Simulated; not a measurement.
GaN:
```xyz
2
Lattice="0.0000 2.1097 2.1097 2.1097 0.0000 2.1097 2.1097 2.1097 0.0000" Properties=species:S:1:pos:R:3 pbc="T T T"
Ga     0.0000     0.0000     0.0000
N      2.1097     2.1097     2.1097
```

Relaxed with PBEsol. Special points in fractions of this cell's reciprocal vectors: Γ (0.000, 0.000, 0.000); X (0.500, 0.000, 0.500); U (0.625, 0.250, 0.625); K (0.375, 0.375, 0.750); L (0.500, 0.500, 0.500); W (0.500, 0.250, 0.750).

### Question
List the band energies nearest the valence-band maximum at these points for PBEsol (plane waves, PAW).

### Answer
In eV from the valence-band maximum; about four levels below and three above (degenerate sets whole), none deeper than 8.9 eV; … stands for higher levels left out; points with the same levels are listed once.

```tsv
k	below	above
Γ	-0.54 -0.54 -0.54	2.27 …
X	-7.25 -3.11 -3.11	0.54 7.65 …
U	-6.26 -5.83 -2.17	3.13 8.87 …
L	-8.36 -0.18 -0.18	4.60 …
W	-5.45 -5.45 -4.70	5.11 9.82 …
```

Space group Fm-3m (rock salt). This is a known high-pressure phase of the composition, computed here at zero pressure and temperature. Symmetry was held in the PBEsol relaxation; its stability against distortions is not shown here. Scalar-relativistic: spin–orbit coupling is off unless named, which matters more the heavier the elements.

Potentials: the later of the program's two PAW sets.
